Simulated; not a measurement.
## Stress against strain in Pb

```
CELL_PARAMETERS angstrom
0.00000 3.43900 3.43900
3.43900 0.00000 3.43900
3.43900 3.43900 0.00000
ATOMIC_POSITIONS crystal
Pb 0.00000 0.00000 0.00000
Pb 0.25000 0.25000 0.25000
```

Atom numbers follow the list: Pb1, Pb2.

The conventional cell has a = 6.878 Å, b = 6.878 Å, c = 6.878 Å, α = 90.00°, β = 90.00°, γ = 90.00°. Around Pb (atom 1) lie 4 Pb at 2.98 Å.

Structure from Materials Project entry mp-1247117 (possibly hypothetical), not relaxed further.

Spin–orbit coupling is left out, though it moves levels of the heavy atoms by tenths of an eV or more.

Computed with DFT, LDA, all-electron LAPW, scalar-relativistic.

The runs use a Γ-centred 8×8×8 k mesh, Fermi–Dirac smearing of 0.05 eV, basis error target 0.25 meV/atom, no spin polarisation.

The strain is applied along the Cartesian axes of the cell as listed (γ is the engineering shear, twice εxy = εyz = εzx). Fractional coordinates are held (clamped ions).

σ is the change of stress from the unstrained cell, whose pressure is -0.74 GPa (positive in compression); in σ tension is positive, so slopes are stress–strain coefficients at that pressure. In a metal the k mesh adds noise.

Only quantities that a quadratic follows smoothly over the whole series are listed; rougher ones are left out.

| γ | σxy (GPa) |
| --- | --- |
| -0.0300 | -1.09 |
| -0.0200 | -0.71 |
| -0.0100 | -0.35 |
| 0.0000 | 0.00 |
| 0.0100 | 0.33 |
| 0.0300 | 0.94 |

**Question.** Fit the series and read off the stiffness at zero strain.

**Answer.** Least-squares fits y = p0 + p1 x + p2 x² to the rows give σxy (GPa): p1 = 33.8, p2 = -82. So C44 (clamped ions) = 34 GPa.

**Question.** One run, at γ = 0.0200, is withheld. Predict its row.

**Answer.** The fits give 0.64; the run gave 0.64.

Time and hardware: 7 timed runs behind this (inputs of 2 atoms) needed 20 to 44 s of wall time each (median 35 s), on one thread of Intel Xeon 6975P-C (Granite Rapids) or Intel Xeon Platinum 8488C (Sapphire Rapids). Launch command: `dft run input.yaml --threads 1 --pin off --max-ram 3072MiB --backend cpu --events-out ev --progress --plain --runs-dir out`. The hosts were shared with other jobs. The program was a development build.
